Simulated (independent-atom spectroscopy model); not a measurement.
**X-ray reflectivity of Nb₂O₅ / ZrN / LiF / Ni / Si**

Simulated: specular X-ray reflectivity by Parratt recursion with Névot-Croce roughness and Henke factors; no beam divergence or background; θ is the grazing angle of incidence, not 2θ. Photon energy 10000 eV; layers from the top.

```
layer  density (g/cm³)  thickness (nm)  roughness of its top (nm)
Nb₂O₅             3.96            45.4                       0.12
  ZrN              6.3            4.33                       0.78
  LiF             2.32            7.37                       0.98
   Ni             8.31            33.5                       0.73
   Si             2.33       substrate                       0.44
```

| θ (°) | log₁₀ R |
| --- | --- |
| 0.06 | -0.01 |
| 0.07 | -0.01 |
| 0.08 | -0.01 |
| 0.09 | -0.01 |
| 0.1 | -0.01 |
| 0.11 | -0.01 |
| 0.12 | -0.02 |
| 0.13 | -0.02 |
| 0.14 | -0.02 |
| 0.15 | -0.02 |
| 0.16 | -0.03 |
| 0.17 | -0.03 |
| 0.18 | -0.03 |
| 0.19 | -0.04 |
| 0.2 | -0.05 |
| 0.21 | -0.07 |
| 0.22 | -0.14 |
| 0.23 | -0.89 |
| 0.24 | -0.32 |
| 0.25 | -3.09 |
| 0.26 | -0.39 |
| 0.27 | -0.72 |
| 0.28 | -0.68 |
| 0.29 | -0.33 |
| 0.3 | -0.40 |
| 0.31 | -0.69 |
| 0.32 | -0.56 |
| 0.33 | -0.44 |
| 0.34 | -0.54 |
| 0.35 | -0.79 |
| 0.36 | -1.06 |
| 0.37 | -0.94 |
| 0.38 | -0.90 |
| 0.39 | -0.97 |
| 0.4 | -1.12 |
| 0.41 | -1.51 |
| 0.42 | -1.53 |
| 0.43 | -1.38 |
| 0.44 | -1.53 |
| 0.45 | -1.72 |

The reflectivity stays below one half from 0.23° on. Away from its ends the grid shows 6 minima deeper than 0.02 in log₁₀ R, and log₁₀ R is -1.7 at 0.45°. Above the critical angle this step would barely resolve the fastest fringes.
